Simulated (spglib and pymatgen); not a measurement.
## AlIr: one structure

AlIr has the cubic space group Pm-3m (No. 221), the CsCl type structure, Pearson symbol cP2. Cell: a = 2.995 Å, b = 2.995 Å, c = 2.995 Å, α = 90.00°, β = 90.00°, γ = 90.00°. Al on 1a is coordinated by 8 Ir at 2.593 Å and 6 Al at 2.995 Å. Ir on 1b is coordinated by 8 Al at 2.593 Å and 6 Ir at 2.995 Å. (Neighbours: up to the widest gap in distance over summed covalent radii, below 1.35, at either atom.)

Problem. Which lines does a powder of this crystal give with Cu Kα radiation (λ = 1.54184 Å)?

Solution. Simulated powder pattern, Cu Kα, λ = 1.54184 Å (kinematic, ideal powder, no thermal factors, no anomalous dispersion; the 30 strongest lines at most, above 1 %, up to 2θ = 90°):

| 2θ (°) | d (Å) | I/Imax (%) | hkl |
|---|---|---|---|
| 29.84 | 2.995 | 73 | (100) |
| 42.70 | 2.117 | 100 | (110) |
| 52.96 | 1.729 | 21 | (111) |
| 61.98 | 1.497 | 17 | (200) |
| 70.29 | 1.339 | 27 | (210) |
| 78.19 | 1.223 | 35 | (211) |

Coordinates from mp-1885 of the Materials Project (computed, not measured). By spglib and pymatgen, symprec 0.01 Å.
